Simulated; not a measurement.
A run. Input:

Input:
```yaml
crystal:
  lattice:
    - [2.8188696235, 0.0, 0.0]
    - [-1.4094348118, 2.4412127039, 0.0]
    - [0.0, 0.0, 9.2238636201]
  atoms:
    - { symbol: Al, position: [0.0, 0.0, 0.0] }
    - { symbol: Al, position: [0.0, 0.0, 0.5] }
    - { symbol: Al, position: [0.3333333333, 0.6666666667, 0.25] }
    - { symbol: Al, position: [0.6666666667, 0.3333333333, 0.75] }
kpoints:
  mp_grid: { grid: [17, 17, 5] }
  band_path:
    path:
      - [[0.0, 0.0, 0.0], [0.5, 0.0, 0.0], [0.3333333333, 0.3333333333, 0.0], [0.0, 0.0, 0.0], [0.0, 0.0, 0.5], [0.5, 0.0, 0.5], [0.3333333333, 0.3333333333, 0.5], [0.0, 0.0, 0.5]]  # Γ-M-K-Γ-A-L-H-A
      - [[0.5, 0.0, 0.5], [0.5, 0.0, 0.0]]  # L-M
      - [[0.3333333333, 0.3333333333, 0.5], [0.3333333333, 0.3333333333, 0.0]]  # H-K
    npoints: 12
basis: { xc_grid: 2 }
hamiltonian:
  xc: lda
  pseudopotentials: { kind: paw }
scf:
  n_extra_bands: 8
  convergence: { dr2_threshold: 0.0000000001 }
  occupations: { method: gaussian, width: 0.1 }
checkpoint: { write: metal.run }
output:
  forces: true
  stress: true
  eigenvalues: true
  cutoff_correction: 700 eV
  dos:
    e_range: [-15.0, 12.0]
    de: 0.05
    nscf_kmesh: { grid: [25, 25, 7] }
    projected: { site_lists: { cell: [Al] } }
```

Output (shortened):

```
Pseudopotential: Al, paw, valence charge 3
Functional definition: SPW92
Crystal: 4 atoms, lattice volume = 63.474 Å³
Basis set: ecut = 420 eV, 1255 PW (Γ), exchange–correlation on 40×40×128 points (8 copies of the dense FFT grid, shifted against one another)
Bands: 14, of which v1, the nominal top of the filled ones, is band 6 counted from 1 (5 counted from 0)
Symmetry: 24 space group operations
Space group: P63/mmc (ITA 194), of the structure as read, at distance tolerance 4.0e-5 Å
k-points: 99 of 1445
SCF iter   1: F=—  HF=-2051.466326 eV  |F-HF|=—  |Δ(HF+E_count)|=         —  Δρ=3.75e-3  dr2=9.12e-3  ethr=1.77e-3  ⟨swp⟩=7.0  Hψ=10523  notcnv=0  defer=21
preconditioner: auto → none
SCF iter   2: F=—  HF=-2051.463958 eV  |F-HF|=—  |Δ(HF+E_count)|=   2.37e-3  Δρ=2.34e-3  dr2=3.71e-3  ethr=7.60e-5  ⟨swp⟩=1.0  Hψ=2178  notcnv=0  defer=29
SCF iter   3: F=—  HF=-2051.462435 eV  |F-HF|=—  |Δ(HF+E_count)|=   1.52e-3  Δρ=1.26e-4  dr2=1.31e-5  ethr=3.09e-5  ⟨swp⟩=2.0  Hψ=1775  notcnv=0  defer=29
SCF iter   4: F=—  HF=-2051.462430 eV  |F-HF|=—  |Δ(HF+E_count)|=   4.84e-6  Δρ=6.03e-5  dr2=1.04e-5  ethr=1.09e-7  ⟨swp⟩=2.0  Hψ=1580  notcnv=0  defer=29
SCF iter   5: F=—  HF=-2051.462426 eV  |F-HF|=—  |Δ(HF+E_count)|=   3.57e-6  Δρ=4.86e-6  dr2=1.04e-8  ethr=8.66e-8  ⟨swp⟩=2.1  Hψ=1538  notcnv=0  defer=29
SCF iter   6: F=—  HF=-2051.462427 eV  |F-HF|=—  |Δ(HF+E_count)|=   8.89e-7  Δρ=6.67e-7  dr2=2.33e-10  ethr=8.71e-11  ⟨swp⟩=2.4  Hψ=1753  notcnv=0  defer=29
SCF iter   7: F=-2051.462427 eV  HF=-2051.462427 eV  |F-HF|=3.64e-12  |Δ(HF+E_count)|=  3.73e-11  Δρ=6.07e-8  dr2=5.00e-12  ethr=1.00e-12  ⟨swp⟩=8.7  Hψ=6562  notcnv=0
SCF 1 converged in 7 iterations: F = -2051.462427 eV  dr2 = 5.00e-12
NSCF: frozen V_eff on 111 k-points
NSCF: frozen V_eff on 260 k-points
SCF converged after 7 iterations
Free energy (F): -2051.462427 eV
Harris-Foulkes:  -2051.462427 eV  (|F-HF|=3.64e-12)
Internal energy: -2051.456205 eV  (E = F + TS)
E sigma→0 (E₀):  -2051.459316 eV
Entropy (-TS):   -0.006222 eV (-1.556 meV/atom)
Estimated correction to a cutoff of 700 eV: -0.002607 eV
Fermi energy:    8.161456 eV
--- Per-component energies (eV) ---
  E_band       = 43.629658
  E_kinetic    = 93.671284
  E_local      = 39.499408  (includes V_loc(G=0)·N_el)
  E_nonlocal   = 44.250075
  E_hartree    = 0.411315
  E_xc         = -158.371960
  E_vxc        = -118.475115  (∫ρ·V_xc dr)
  E_paw        = -1773.234395  (= ΣΔE_a)
  E_vpaw       = -16.138608  (= ΣTr[D̂ρ^β])
  E_aug_tail   = -0.000016  (compensation charges beyond the density's cutoff)
  E_ewald      = -297.904782
  E_core_change = 0.222866  (= ΣΔE_core)
  E_smearing   = -0.006222  (= −TS)
  E_closure    = 0.000000  (closes the sum)
  Σ components = -2051.462427   (vs F -2051.462427, Δ=0.00e0)
  [band-id]    e_kinetic+e_local+e_nonlocal+2·e_hartree+e_vxc+e_vpaw+e_augmentation_tail = 43.629658   (vs E_band 43.629658, Δ=6.05e-8)
--- Forces (eV/Å), atoms counted from 1 ---
  atom   1  Al     0.00000000     0.00000000     0.00000000
  atom   2  Al     0.00000000     0.00000000     0.00000000
  atom   3  Al     0.00000000     0.00000000     0.00000000
  atom   4  Al     0.00000000     0.00000000     0.00000000
  max |Σ_I F_I| component: 6.94e-18 eV/Å
--- Stress (GPa, compression-positive) ---
        0.002204       0.000000       0.000000
        0.000000       0.002204       0.000000
        0.000000       0.000000       0.004910
  P = ⅓ Tr σ = 0.0031 GPa (0.031 kbar)
--- Band table (eV; the first three rows and the last of 99) ---
  k-point 0: bands = ["-3.2223", "-1.4992", "-1.4965", "3.4409", "3.6694", "11.5996", "11.6127", "19.0072", "19.0072", "19.1655", "19.1655", "20.0964", "20.0964", "20.2637"]
  k-point 1: bands = ["-3.1529", "-2.1161", "-0.7460", "2.2866", "4.9442", "9.7810", "13.5216", "19.0605", "19.0605", "19.2209", "19.2209", "19.4252", "19.8352", "19.8352"]
  k-point 2: bands = ["-2.9449", "-2.5990", "0.1373", "1.1494", "6.4434", "8.0578", "15.5077", "17.5200", "19.2181", "19.2181", "19.3727", "19.3727", "19.5053", "19.5053"]
  k-point 98: bands = ["4.5512", "4.6465", "4.8580", "4.9589", "5.9375", "6.1894", "7.4949", "7.6560", "8.4403", "8.7899", "9.4864", "10.1382", "13.7140", "13.8455"]
```

Cost: roughly 17 core-seconds on shared cores.

Space group P6_3/mmc (dhcp (α-La type)). The workflow started from a Materials Project entry (that database holds measured and hypothetical structures alike); the Crystallography Open Database copy checked does not list it. It is not the phase usual at ambient conditions (space group No. 225). Symmetry was held in the LDA relaxation; whether a distortion lowers the energy is not shown.

Potentials: the later of the program's two PAW sets.

The program is a plane-wave DFT code.
